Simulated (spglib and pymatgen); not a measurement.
Simulated powder pattern, Co Kα, λ = 1.79026 Å (kinematic, ideal powder, no thermal factors, no anomalous dispersion; the 14 strongest lines at most, above 1 %, up to 2θ = 90°):

| 2θ (°) | I/Imax (%) |
|---|---|
| 38.32 | 12 |
| 39.06 | 58 |
| 43.34 | 100 |
| 45.16 | 78 |
| 48.46 | 79 |
| 53.44 | 36 |
| 54.29 | 82 |
| 59.07 | 39 |
| 70.66 | 22 |
| 73.66 | 9.6 |
| 77.34 | 29 |
| 81.43 | 8.6 |
| 83.70 | 19 |
| 85.32 | 13 |

Task: Pick the candidate that matches the pattern.
(A) TiB2, P6/mmm (No. 191), a = b = 3.0259 Å, c = 3.2288 Å, α = β = 90.00°, γ = 120.00°
(B) TiSi2, Cmcm (No. 63), a = 3.5302 Å, b = 13.5186 Å, c = 3.5652 Å, α = β = γ = 90.00°
(C) TiC, Fm-3m (No. 225), a = b = c = 4.3314 Å, α = β = γ = 90.00°
(D) TiSi, Pnma (No. 62), a = 6.5122 Å, b = 3.6317 Å, c = 4.9935 Å, α = β = γ = 90.00°

Result: D, TiSi, Pnma (No. 62), a = 6.5122 Å, b = 3.6317 Å, c = 4.9935 Å, α = β = γ = 90.00°

Other candidates: TiB2, DFT-relaxed, Materials Project mp-1145; TiC, DFT-relaxed, Materials Project mp-631; TiSi2, DFT-relaxed, Materials Project mp-1077503.

The structure is the DFT-relaxed one (GGA, GGA+U or r2SCAN) of Materials Project entry mp-7092. Analysis: spglib and pymatgen, 0.01 Å.
